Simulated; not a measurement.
Input:

Input:
```yaml
crystal:
  lattice:
    - [0.0, 2.3033939853, 2.3033939853]
    - [2.3033939853, 0.0, 2.3033939853]
    - [2.3033939853, 2.3033939853, 0.0]
  atoms:
    - { symbol: Hf, position: [0.0, 0.0, 0.0] }
    - { symbol: C, position: [0.5, 0.5, 0.5] }
kpoints:
  mp_grid: { grid: [11, 11, 11] }
  band_path:
    path:
      - [[0.0, 0.0, 0.0], [0.5, 0.0, 0.5], [0.625, 0.25, 0.625]]  # Γ-X-U
      - [[0.375, 0.375, 0.75], [0.0, 0.0, 0.0], [0.5, 0.5, 0.5], [0.5, 0.25, 0.75], [0.5, 0.0, 0.5]]  # K-Γ-L-W-X
    npoints: 12
basis: { ecutwfc: 600, xc_grid: 2 }
hamiltonian:
  xc: pbesol
  pseudopotentials: { paw: { folder: ./paw }, kind: paw_fr }
magnetization: { noncollinear: true, spin_orbit: true }
scf:
  n_extra_bands: 12
  convergence: { dr2_threshold: 0.0000000001 }
  occupations: { method: gaussian, width: 0.05 }
output: { eigenvalues: true }
```

Output (shortened):

```
Pseudopotential: Hf, paw, valence charge 26
Pseudopotential: C, paw, valence charge 4
Functional definition: PBEsol
non-collinear run that drives no moment, with spin-orbit …
Crystal: 2 atoms, lattice volume = 24.442 Å³
Basis set: ecut = 600 eV, 869 PW (Γ), exchange–correlation on 54×54×54 points (8 copies of the dense FFT grid, shifted against one another)
Bands: 42, of which v1, the nominal top of the filled ones, is band 30 counted from 1 (29 counted from 0)
Symmetry: 48 space group operations + 48 with time reversal
k-points: 56 of 1331
Projection manifold: j_resolved (fully-relativistic pseudo-atomic orbitals)
SCF iter   1: F=—  HF=-15866.290957 eV  |F-HF|=—  |Δ(HF+E_count)|=         —  Δρ=8.59e-2  dr2=2.43e0  dr2_m=0.00e0 (ungated)  ethr=3.10e-3  |M|=0.00e0 ∫|m|=0.00e0 μB  |m|>n=0.0e0 m-floor=0.0e0 τ_xc=0.0e0  β_m=0.30  ⟨swp⟩=5.3  Hψ=5027  notcnv=0  defer=28
preconditioner: auto → none
SCF iter   2: F=—  HF=-15865.726705 eV  |F-HF|=—  |Δ(HF+E_count)|=   5.64e-1  Δρ=2.97e-2  dr2=7.48e-2  dr2_m=0.00e0 (ungated)  ethr=3.10e-3  |M|=0.00e0 ∫|m|=0.00e0 μB  |m|>n=0.0e0 m-floor=0.0e0 τ_xc=0.0e0  β_m=0.30  ⟨swp⟩=3.0  Hψ=1963  notcnv=0  defer=274
preconditioner: auto → Kerker (q_TF=auto, 2.823 Å⁻¹)
spin=Noncollinear: Kerker preconditioning applied to the charge; magnetization (m_x, m_y, m_z) channels mix plain (no charge-response kernel on spin).
SCF iter   3: F=—  HF=-15865.722490 eV  |F-HF|=—  |Δ(HF+E_count)|=   4.22e-3  Δρ=2.23e-2  dr2=4.46e-2  dr2_m=0.00e0 (ungated)  ethr=2.49e-4  |M|=0.00e0 ∫|m|=0.00e0 μB  |m|>n=0.0e0 m-floor=0.0e0 τ_xc=0.0e0  β_m=0.54  ⟨swp⟩=2.1  Hψ=2082  notcnv=0  defer=272
SCF iter   4: F=—  HF=-15865.726842 eV  |F-HF|=—  |Δ(HF+E_count)|=   4.35e-3  Δρ=7.82e-3  dr2=6.91e-3  dr2_m=0.00e0 (ungated)  ethr=1.49e-4  |M|=0.00e0 ∫|m|=0.00e0 μB  |m|>n=0.0e0 m-floor=0.0e0 τ_xc=0.0e0  β_m=0.53  ⟨swp⟩=3.0  Hψ=2077  notcnv=0  defer=272
SCF iter   5: F=—  HF=-15865.725536 eV  |F-HF|=—  |Δ(HF+E_count)|=   1.31e-3  Δρ=1.90e-3  dr2=3.88e-4  dr2_m=0.00e0 (ungated)  ethr=2.30e-5  |M|=0.00e0 ∫|m|=0.00e0 μB  |m|>n=0.0e0 m-floor=0.0e0 τ_xc=0.0e0  β_m=0.73  ⟨swp⟩=2.0  Hψ=1839  notcnv=0  defer=272
SCF iter   6: F=—  HF=-15865.725482 eV  |F-HF|=—  |Δ(HF+E_count)|=   5.45e-5  Δρ=3.63e-4  dr2=2.47e-5  dr2_m=0.00e0 (ungated)  ethr=1.29e-6  |M|=0.00e0 ∫|m|=0.00e0 μB  |m|>n=0.0e0 m-floor=0.0e0 τ_xc=0.0e0  β_m=0.86  ⟨swp⟩=2.1  Hψ=1712  notcnv=0  defer=272
SCF iter   7: F=—  HF=-15865.725488 eV  |F-HF|=—  |Δ(HF+E_count)|=   6.45e-6  Δρ=9.04e-5  dr2=2.29e-6  dr2_m=0.00e0 (ungated)  ethr=8.23e-8  |M|=0.00e0 ∫|m|=0.00e0 μB  |m|>n=0.0e0 m-floor=0.0e0 τ_xc=0.0e0  β_m=0.93  ⟨swp⟩=2.0  Hψ=1653  notcnv=0  defer=272
SCF iter   8: F=—  HF=-15865.725482 eV  |F-HF|=—  |Δ(HF+E_count)|=   5.75e-6  Δρ=2.08e-5  dr2=5.98e-8  dr2_m=0.00e0 (ungated)  ethr=7.64e-9  |M|=0.00e0 ∫|m|=0.00e0 μB  |m|>n=0.0e0 m-floor=0.0e0 τ_xc=0.0e0  β_m=0.97  ⟨swp⟩=2.0  Hψ=1884  notcnv=0  defer=272
SCF iter  11: F=-15865.725482 eV  HF=-15865.725482 eV  |F-HF|=1.82e-11  |Δ(HF+E_count)|=  1.13e-10  Δρ=2.71e-7  dr2=1.58e-11  dr2_m=0.00e0 (ungated)  ethr=1.00e-12  |M|=0.00e0 ∫|m|=0.00e0 μB  |m|>n=0.0e0 m-floor=0.0e0 τ_xc=0.0e0  ⟨swp⟩=3.0  Hψ=2775  notcnv=0
SCF 1 converged in 11 iterations: F = -15865.725482 eV  dr2 = 1.58e-11
NSCF: frozen V_eff on 74 k-points
SCF converged after 11 iterations
Magnetization: |M| = 0.0000 μB,  M = (+0.0000, +0.0000, +0.0000) μB
Absolute magnetization: 0.0000 μB (∫|m|)
  site 0: m = (+0.0000, +0.0000, +0.0000) μB, |m| = 0.0000 μB  (R = 0.95 Å)
  site 1: m = (+0.0000, +0.0000, +0.0000) μB, |m| = 0.0000 μB  (R = 0.95 Å)
Free energy (F): -15865.725482 eV
Harris-Foulkes:  -15865.725482 eV  (|F-HF|=1.82e-11)
Internal energy: -15865.724622 eV  (E = F + TS)
E sigma→0 (E₀):  -15865.725052 eV
Entropy (-TS):   -0.000860 eV (-0.430 meV/atom)
Fermi energy:    19.117627 eV
--- Per-component energies (eV) ---
  E_band       = 80.129112
  E_kinetic    = 492.840175
  E_local      = -6158.486123  (includes V_loc(G=0)·N_el)
  E_nonlocal   = 98.535267
  E_hartree    = 3021.925515
  E_xc         = -311.459234
  E_vxc        = -312.785073  (∫ρ·V_xc dr)
  E_paw        = -7697.543331  (= ΣΔE_a)
  E_vpaw       = -83.825969  (= ΣTr[D̂ρ^β])
  E_aug_tail   = 0.000016  (compensation charges beyond the density's cutoff)
  E_ewald      = -5312.811951
  E_core_change = 1.275044  (= ΣΔE_core)
  E_smearing   = -0.000860  (= −TS)
  E_closure    =  0.000000  (closes the sum)
  Σ components = -15865.725482   (vs F -15865.725482, Δ=0.00e0)
  [band-id]    e_kinetic+e_local+e_nonlocal+2·e_hartree+e_vxc+e_vpaw+e_augmentation_tail = 80.129323   (vs E_band 80.129112, Δ=2.11e-4)
--- Band table (eV; the first three rows and the last of 56) ---
  k-point 0: bands = ["-41.8754", "-41.8754", "-16.0653", "-16.0653", "-8.2122", "-8.2122", "-8.2122", "-8.2122", "6.5347", "6.5347", "7.2397", "7.2397", "7.2397", "7.2397", "7.2516", "7.2516", "8.9332", "8.9332", "8.9815", "8.9815", "9.0048", "9.0048", …
  k-point 1: bands = ["-41.8717", "-41.8717", "-16.0795", "-16.0795", "-8.2705", "-8.2705", "-8.2195", "-8.2195", "6.7461", "6.7461", "7.2410", "7.2410", "7.2456", "7.2456", "7.2514", "7.2514", "8.9381", "8.9381", "8.9819", "8.9819", "9.0036", "9.0036", …
  k-point 2: bands = ["-41.8617", "-41.8617", "-16.1179", "-16.1179", "-8.4217", "-8.4217", "-8.2388", "-8.2388", "7.1759", "7.1759", "7.2446", "7.2446", "7.2512", "7.2512", "7.4239", "7.4239", "8.9544", "8.9544", "8.9832", "8.9832", "9.0009", "9.0009", …
  k-point 55: bands = ["-41.8130", "-41.8130", "-16.2953", "-16.2953", "-8.8013", "-8.8013", "-8.6186", "-8.6186", "7.2333", "7.2333", "7.2470", "7.2470", "7.2590", "7.2590", "8.8214", "8.8214", "8.9802", "8.9802", "8.9937", "8.9937", "9.0047", "9.0047", …
```

Cost: roughly 26 core-seconds on shared cores.

Space group Fm-3m (rock salt). Symmetry was held in the PBEsol relaxation. No spin polarisation was allowed.

Potentials: the earlier of the program's two PAW sets. The files were generated under PBE; for other functionals the program regenerates the frozen cores, and for LDA and PBEsol the local potential too.

The program is a plane-wave DFT code.
